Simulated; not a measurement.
SiSe2 (Ibam), relaxed with PBE (plane waves, PAW): a = 6.6218 Å, b = 11.2543 Å, c = 5.9330 Å, α = β = γ = 90.00°.

| Item | Result |
|---|---|
| gap (eV) | 2.21 |
| ΔH_f (eV/atom) | -0.46 |
| B₀ by P(V) fit (GPa) | 1.1 |
| electron conductivity mass (mₑ) | 1.1 |

Problem. The same phase is relaxed and computed with LDA in the same code. What are the cell and these values now?

Solution. a = 6.0785 Å, b = 8.8242 Å, c = 5.8072 Å, α = β = γ = 90.00°.

- gap (eV) = 1.36
- ΔH_f (eV/atom) = -0.37
- B₀ by P(V) fit (GPa) = 12.9
- electron conductivity mass (mₑ) = 0.50

Relaxed far from the usual cell of the phase: SiSe2, Ibam (Se on 8j, Si on 4a) with PBE. Weakly bound layers, chains or molecules computed without a dispersion correction, so cells and soft constants are ill determined: SiSe2, Ibam (Se on 8j, Si on 4a) with PBE; SiSe2, Ibam (Se on 8j, Si on 4a) with LDA. All cells were relaxed under the symmetry of their starts (and spin orders); stability against distortions was not tested throughout. Scalar-relativistic: spin–orbit coupling is off unless named, which matters more the heavier the elements.

Potentials: the later of the program's two PAW sets.

The program is a plane-wave DFT code.

Formation energies count from the lowest solids of the elements computed at the same level, not from gases.
